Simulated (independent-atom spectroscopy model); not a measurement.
**X-ray reflectivity of WSe₂ / Si**

Calculated: specular X-ray reflectivity by Parratt recursion with Névot-Croce roughness and Henke factors; no beam divergence or background; θ is the grazing angle of incidence, not 2θ. Photon energy 10000 eV; layers from the top.

| layer | density (g/cm³) | thickness (nm) | roughness of its top (nm) |
| --- | --- | --- | --- |
| WSe₂ | 8.69 | 11.9 | 0.6 |
| Si | 2.33 | substrate | 0.11 |

(θ (°), log₁₀ R): (0.100, -0.01), (0.150, -0.02), (0.200, -0.05), (0.250, -0.10), (0.300, -0.26), (0.350, -0.69), (0.400, -1.78), (0.450, -2.05), (0.500, -1.66), (0.550, -1.78), (0.600, -2.23), (0.650, -3.33), (0.700, -3.15), (0.750, -2.63), (0.800, -2.60), (0.850, -2.85), (0.900, -3.50), (0.950, -5.48), (1.000, -3.58), (1.050, -3.29), (1.100, -3.33), (1.150, -3.64), (1.200, -4.41), (1.250, -4.79), (1.300, -4.04), (1.350, -3.85), (1.400, -3.93), (1.450, -4.26), (1.500, -4.83), (1.550, -4.82), (1.600, -4.45), (1.650, -4.34), (1.700, -4.43), (1.750, -4.70), (1.800, -5.01), (1.850, -4.98), (1.900, -4.80), (1.950, -4.75), (2.000, -4.84), (2.050, -5.03), (2.100, -5.18), (2.150, -5.17), (2.200, -5.10), (2.250, -5.09), (2.300, -5.17), (2.350, -5.28), (2.400, -5.36), (2.450, -5.37), (2.500, -5.36), (2.550, -5.38)

The reflectivity stays below one half from 0.35° on. Away from its ends the grid shows 7 minima deeper than 0.02 in log₁₀ R, and log₁₀ R is -5.4 at 2.55°.
